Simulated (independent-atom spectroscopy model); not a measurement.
## Data sheet for HoN from an independent-atom model

Density 10.291 g/cm³ (from a cell in the Crystallography Open Database); formula mass 179 g/mol; mass fractions Ho 92.2 %, N 7.8 %.

**Electron-excited X-ray lines.** Line intensities are computed for a thin foil, without absorption or detector efficiency. Only a fixed set of main lines is modelled (Kα, Kβ; from Sc Lℓ, Lη, Lα, Lβ1-4,6,15, Lγ1-3; from Gd Mα and Mβ, which are rough), and Siegbahn partners within 80 eV are merged at their weighted mean. Lines under 0.5 % are left out.

Conditions: 100 keV beam, spectrum up to 10 keV.

Peaks as energy (keV) (assignment, relative intensity): 0.392 (N Kα1,2, 42.1), 1.348 (Ho Mα1,2, 100.0), 1.388 (Ho Mβ, 35.4), 5.943 (Ho Lℓ, 3.3), 6.716 (Ho Lα1,2, 78.0), 6.790 (Ho Lη, 0.89), 7.471 (Ho Lβ4, 6.5), 7.526 (Ho Lβ1, 34.1), 7.635 (Ho Lβ6, 0.78), 7.653 (Ho Lβ3, 8.9), 7.910 (Ho Lβ2,15, 13.2), 8.757 (Ho Lγ1, 6.0), 9.072 (Ho Lγ2,3, 3.8).

**Photon attenuation.** Calculated by the mixture rule from the Elam, Ravel and Sieber tables (narrow beam).

```
hν (keV)  μ/ρ (cm²/g)  half-value layer (mm)  photo (%)  coherent (%)  incoherent (%)
     4.8        428.1                0.00157       98.5           1.5             0.0
      10        277.9                0.00242       98.7           1.3             0.0
    23.8        28.93                 0.0233       95.2           4.5             0.3
    53.6        3.422                  0.197       85.3          11.6             3.1
     150        1.150                  0.586       85.1           6.0             8.8
     200       0.5790                   1.16       76.4           7.1            16.5
     300       0.2516                   2.68       58.5           7.7            33.8
     356       0.1881                   3.58       49.8           7.5            42.7
     511       0.1149                   5.86       32.8           6.1            61.1
   661.7      0.08787                   7.67       23.3           4.9            71.8
```

**Electron mean free paths.** Calculated: TPP-2M for λ, Dirac partial waves of free atoms for elastic scattering, and the effective attenuation length L = λ(1 − 0.738 ω), ω being the single-scattering albedo. The TPP-2M gap parameter is set to 0, which shortens the paths if the solid is an insulator. Both formulas are extrapolated above 2 keV.

TPP-2M valence count per formula unit: 14; free-electron plasmon energy 25.8 eV.

| energy (eV) | inelastic λ (nm) | elastic (nm) | transport (nm) | albedo | attenuation length (nm) |
| --- | --- | --- | --- | --- | --- |
| 200 | 0.562 | 0.333 | 1.70 | 0.249 | 0.459 |
| 236 | 0.610 | 0.367 | 1.78 | 0.255 | 0.495 |
| 300 | 0.697 | 0.420 | 1.86 | 0.273 | 0.557 |
| 1000 | 1.57 | 0.805 | 3.99 | 0.282 | 1.24 |
| 1200 | 1.80 | 0.892 | 4.84 | 0.271 | 1.44 |
| 2000 | 2.66 | 1.19 | 8.57 | 0.237 | 2.20 |
| 3000 | 3.68 | 1.51 | 14.3 | 0.205 | 3.12 |
| 8760 | 8.88 | 2.86 | 63.3 | 0.123 | 8.07 |

**Photoelectron survey.** Simulated survey. Each area is atoms × Dirac-Hartree-Slater cross section × dipole angular factor (unpolarised light) × TPP-2M mean free path, with flat transmission and tabulated elemental binding energies, so there are no chemical shifts. The TPP-2M gap parameter is set to 0, which shortens the paths if the solid is an insulator. Listed are full shells bound by more than 14 eV, with kinetic energy above 150 eV and area above 1 % of the strongest (a doublet is listed only if both partners pass the cuts on binding and kinetic energy, and then whole if its stronger partner passes 1 %); Auger lines and the 2s levels of N, O and F are left out, and shallow levels are bands in real solids.

Conditions: photon energy 1253.6 eV, 90° between source and analyser.

```
binding energy (eV)  assignment  relative intensity
               24.1    Ho 5p3/2                 5.2
               30.8    Ho 5p1/2                 2.5
               49.3       Ho 5s                 2.8
              160.0       Ho 4d               100.0
              308.2    Ho 4p3/2                31.7
              343.5    Ho 4p1/2                13.3
              401.6        N 1s                16.3
              432.4       Ho 4s                11.6
```
